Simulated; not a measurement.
**Property card for two-dimensional FSi**

FSi:
```yaml
crystal:
  lattice:
    - [3.96688, 0.00000, 0.00000]
    - [-1.98344, 3.43542, 0.00000]
    - [0.00000, 0.00000, 34.00000]
  atoms:
    - { symbol: Si, position: [0.33333, 0.66667, 0.48970] }
    - { symbol: Si, position: [0.66667, 0.33333, 0.51030] }
    - { symbol: F, position: [0.33333, 0.66667, 0.44183] }
    - { symbol: F, position: [0.66667, 0.33333, 0.55817] }
```
Free-standing layer in the xy plane with vacuum along z and no interaction between images.

Method: the unnamed program at the PBE level (PAW). Lattice and atoms are relaxed at this level; other levels are named.

Structure:

| Quantity | Value |
|---|---|
| In-plane lattice | a = 3.967 Å |
| Distance between the outermost nuclei | 3.96 Å |

Electronic structure:

| Quantity | Result |
|---|---|
| Band gap | 0.68 eV (direct) |
| Valence-band maximum | at Γ |
| Conduction-band minimum | at Γ |
| Ionisation potential (Kohn–Sham) | 6.44 eV |
| Electron affinity (Kohn–Sham) | 5.76 eV |
| Electron effective mass, in the valley at Γ | 0.16 mₑ |
| Hole effective mass, in the valley at Γ | band 1: 0.68 mₑ; band 2: 0.10 mₑ |

Space group P-3m1 (capped honeycomb (chair)-type). The layer was typed in or built on a layer type; whether it exists free-standing was not checked. The cell was relaxed with PBE under the symmetry of its start; whether a distortion lowers the energy is not shown.

Potentials: the later of the program's two PAW sets.
